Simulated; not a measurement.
LaNbN₃:
```
LaNbN3
1.0
    2.89976     1.67417     4.70325
   -2.89976     1.67417     4.70325
    0.00000    -3.34835     4.70325
La Nb N
2 2 6
Direct
  0.53568   0.53568   0.53568
  0.03568   0.03568   0.03568
  0.78899   0.78899   0.78899
  0.28899   0.28899   0.28899
  0.98498   0.11493   0.55712
  0.55712   0.98498   0.11493
  0.11493   0.55712   0.98498
  0.05712   0.61493   0.48498
  0.61493   0.48498   0.05712
  0.48498   0.05712   0.61493
```
The run is spin-polarised and ferromagnetic: the moments on all N atoms point up, with small opposite ones on Nb and almost none on La.

Relaxed with PBE. Special points in fractions of this cell's reciprocal vectors: Γ (0.000, 0.000, 0.000); T (0.500, 0.500, 0.500); H2 (0.749, 0.251, 0.500); H0 (0.500, -0.251, 0.251); L (0.500, 0.000, 0.000); S0 (0.376, -0.376, 0.000); S2 (0.624, 0.000, 0.376); F (0.500, 0.000, 0.500).

Question: List the band energies nearest the Fermi level at these points for PBE in a plane-wave PAW code.

Answer: In eV from the Fermi level; about four levels below and three above (degenerate sets whole), none deeper than 8.9 eV; points with the same levels are listed once.

```tsv
k	below	above
Γ ↑	-0.59 -0.59 -0.13 -0.13 -0.01	1.70 1.70 2.15
T ↑	-0.83 -0.83 -0.83 -0.83 -0.68 -0.68	3.17 3.17 3.17 3.17
H2 ↑	-0.55 -0.55 -0.29 -0.29	2.71 2.71 3.38 3.38
L ↑	-0.64 -0.64 -0.13 -0.13	2.55 2.55 3.22 3.22
S0 ↑	-0.92 -0.89 -0.69 -0.25	0.08 2.14 3.02
F ↑	-0.96 -0.72 -0.50 -0.10	0.14 1.94 3.10
Γ ↓	-0.84 -0.40 -0.27 -0.27	0.20 0.20 0.34
T ↓	-0.49 -0.49 -0.49 -0.49 -0.29 -0.29	3.21 3.21 3.21 3.21
H2 ↓	-0.74 -0.74 -0.26 -0.26	0.07 0.07 2.77 2.77
L ↓	-0.50 -0.50 -0.29 -0.29	0.25 0.25 2.58 2.58
S0 ↓	-0.83 -0.60 -0.54 -0.41	0.08 0.48 2.17
F ↓	-0.79 -0.61 -0.46 -0.27	0.24 0.54 2.00
```

Space group R3c. The start of the workflow was typed in or built on a structure type; neither database checked (COD, Materials Project) lists it. Whether it is the stable phase at ambient conditions was not checked. The PBE relaxation kept the symmetry of its start; whether a distortion lowers the energy is not shown. The ferromagnetic order on N is not a proven ground state. No Hubbard U is applied. Scalar-relativistic: spin–orbit coupling is off unless named, which matters more the heavier the elements.

Potentials: the earlier of the program's two PAW sets.
